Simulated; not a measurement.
NbRu (L1₀ or tetragonal B2, P4/mmm), a = 3.058 Å, b = 3.058 Å, c = 3.418 Å, α = 90.00°, β = 90.00°, γ = 90.00°.

Relaxed with PBE.

Tabulate the valence density and the electron localisation function along the shortest Ru–Ru contact (3.06 Å), PBE (plane waves, PAW).



| distance from Ru (Å) | density (e/Å³) | ELF |
|---|---|---|
| 0.31 | 9.02 | 0.52 |
| 0.46 | 6.88 | 0.64 |
| 0.61 | 4.24 | 0.60 |
| 0.76 | 2.08 | 0.44 |
| 0.92 | 0.89 | 0.25 |
| 1.07 | 0.47 | 0.17 |
| 1.22 | 0.33 | 0.21 |
| 1.38 | 0.28 | 0.32 |
| 1.53 | 0.27 | 0.38 |
| 1.68 | 0.28 | 0.32 |
| 1.83 | 0.33 | 0.21 |
| 1.99 | 0.47 | 0.17 |
| 2.14 | 0.89 | 0.25 |
| 2.29 | 2.08 | 0.44 |
| 2.45 | 4.24 | 0.60 |
| 2.60 | 6.88 | 0.64 |
| 2.75 | 9.02 | 0.52 |

The density is the valence pseudo-density with augmentation charge, so density and ELF within about 1 Å of a nucleus are not all-electron values.

The workflow started from a Materials Project entry (that database holds measured and hypothetical structures alike); the Crystallography Open Database files this formula in space group No. 123, but the cells were not matched. Its standing as an ambient phase is unchecked. Symmetry was held in the PBE relaxation; of distortions, only those at the zone centre were tested. No spin polarisation was allowed. Axis ratios of metals converge slowly with the k-mesh, so a and c are less sure than the volume.

Potentials: the later of the program's two PAW sets.
